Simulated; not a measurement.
## CuSn$_{3}$: what symmetry allows forces and stress to be

```
CELL_PARAMETERS angstrom
-2.19244 2.48985 5.19763
2.48985 -2.19244 5.19763
1.92366 1.92366 -5.06086
ATOMIC_POSITIONS crystal
Cu 0.05244 0.94756 0.00000
Sn 0.77367 0.22633 0.50000
Sn 0.21529 0.78471 0.50000
Sn 0.45860 0.54140 0.00000
```

All numbers below come from an electronic-structure code, DFT PBE, scalar-relativistic, plane waves, PAW.

Cutoff 420 eV; k points 10×10×12 on the computed 4-atom cell (Γ-centred); Gaussian smearing, width 0.10 eV; no spin polarisation.

This distorted cell has space group C2, with 2 operations.

**Question.** Without a calculation: in which directions can each atom feel a force?

**Answer.** A force must be left unchanged by every operation that keeps its atom in place, so it lies in the space that those operations leave fixed. Atoms that the group maps onto each other feel forces of one size.
| atom | site symmetry | operations at the site | equivalent to atom | allowed force (Cartesian) |
| --- | --- | --- | --- | --- |
| Cu1 | 2 | 2 | 1 | along (0.71, -0.71, 0.00) |
| Sn2 | 2 | 2 | 2 | along (0.71, -0.71, 0.00) |
| Sn3 | 2 | 2 | 3 | along (0.71, -0.71, 0.00) |
| Sn4 | 2 | 2 | 4 | along (0.71, -0.71, 0.00) |

That leaves 4 independent force components of 12, tied by 1 condition that the forces sum to zero, so 3 remain. A relaxation in this cell that keeps the symmetry moves the atoms in these directions alone.

**Question.** And the stress tensor?

**Answer.** It must be invariant under the point group, which leaves 4 independent components: xx = yy, yz = xz.

**Question.** Do the computed values obey this?

**Answer.** Yes. Forces (eV/Å):
```
Cu1  0.094 -0.094  0.000
Sn2  0.403 -0.403  0.000
Sn3 -0.188  0.188  0.000
Sn4 -0.309  0.309  0.000
```

Stress (GPa, compression positive, xx yy zz yz xz xy): 0.89 0.89 -1.73 0.86 0.86 -0.45. The program imposes the same operations on density, forces and stress, so this confirms the analysis and is no independent test of the calculation.

The PBE single point behind this (4 atoms in its input) took 34 s (wall time) on one thread (processor not recorded). The program was a development build.
